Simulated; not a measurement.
GaAs:
```
CELL_PARAMETERS angstrom
      3.98872     0.00000     0.00000
     -1.99436     3.45433     0.00000
      0.00000     0.00000     6.57292
ATOMIC_POSITIONS crystal
  Ga 0.33333 0.66667 0.00000
  Ga 0.66667 0.33333 0.50000
  As 0.33333 0.66667 0.37400
  As 0.66667 0.33333 0.87400
```

Relaxed with PBEsol. Special points in fractions of this cell's reciprocal vectors: Γ (0.000, 0.000, 0.000); M (0.500, 0.000, 0.000); K (0.333, 0.333, 0.000); A (0.000, 0.000, 0.500); L (0.500, 0.000, 0.500); H (0.333, 0.333, 0.500).

### Question
List the band energies nearest the valence-band maximum at these points for DFT-PBEsol with PAW potentials.

### Answer
In eV from the valence-band maximum; about four levels below and three above (degenerate sets whole), none deeper than 8.9 eV; points with the same levels are listed once.

```
k                        below                          above
-  ---------------------------  -----------------------------
Γ  -1.26 -1.26 -0.19 0.00 0.00            0.43 0.64 3.44 3.44
M      -4.17 -2.75 -2.47 -1.23                 1.23 2.25 3.71
K      -4.60 -3.11 -3.11 -2.86                 2.10 4.71 4.71
A      -0.72 -0.72 -0.72 -0.72  1.38 1.38 4.26 4.26 4.26 4.26
L      -2.23 -2.23 -2.12 -2.12            1.21 1.21 2.84 2.84
H      -3.91 -3.91 -1.76 -1.76            1.99 1.99 4.64 4.64
```

Space group P6_3mc (wurtzite). The workflow started from a Materials Project entry (that database holds measured and hypothetical structures alike); the Crystallography Open Database copy checked does not list it. It is not the phase usual at ambient conditions (space group No. 216). Symmetry was held in the PBEsol relaxation; whether a distortion lowers the energy is not shown. Scalar-relativistic: spin–orbit coupling is off unless named, which matters more the heavier the elements.

Potentials: the earlier of the program's two PAW sets. The files were generated under PBE; for other functionals the program regenerates the frozen cores, and for LDA and PBEsol the local potential too.
